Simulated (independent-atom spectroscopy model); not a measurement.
Model calculation of the specular X-ray reflectivity by Parratt recursion with Névot-Croce roughness and Henke factors; no beam divergence or background; θ is the grazing angle of incidence, not 2θ. Photon energy 6930.3 eV (λ = 1.7890 Å).

Q: A film of AlAs lies on SrTiO₃ (density 5.12 g/cm³, roughness 0.58 nm). What thickness, density and surface roughness give this curve?

(θ (°), log₁₀ R): (0.070, -0.01), (0.090, -0.01), (0.110, -0.01), (0.130, -0.02), (0.150, -0.02), (0.170, -0.02), (0.190, -0.03), (0.210, -0.03), (0.230, -0.04), (0.250, -0.05), (0.270, -0.07), (0.290, -0.13), (0.310, -1.05), (0.330, -0.37), (0.350, -1.21), (0.370, -0.58), (0.390, -1.37), (0.410, -1.86), (0.430, -1.24), (0.450, -1.40), (0.470, -2.23), (0.490, -2.29), (0.510, -1.74), (0.530, -1.78), (0.550, -2.28), (0.570, -3.13), (0.590, -2.30), (0.610, -2.10), (0.630, -2.30), (0.650, -2.99), (0.670, -3.19), (0.690, -2.56), (0.710, -2.46), (0.730, -2.71), (0.750, -3.50), (0.770, -3.41), (0.790, -2.85), (0.810, -2.77), (0.830, -3.04), (0.850, -3.85)

A: The curve was made with thickness 47.8 nm, density 3.46 g/cm³ and roughness 0.88 nm. In a fit the fringe spacing fixes the thickness, the fringe contrast the density (the film is lighter than the substrate, whose critical angle can dominate), and the decay at high angle the roughness. Three successive clear minima on this grid, from 0.57° to 0.75°, give λ/(2Δsin θ) ≈ 57 nm without a refraction correction.
